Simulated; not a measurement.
Question: Al2Au (fluorite or antifluorite type, Fm-3m) is relaxed with PBE (plane waves, PAW). What lattice parameters of the conventional cell result?

Answer: a = 6.061 Å.

The PBE relaxation kept the symmetry of its start. Spin–orbit coupling is left out wherever it is not named.

Potentials: the later of the program's two PAW sets.
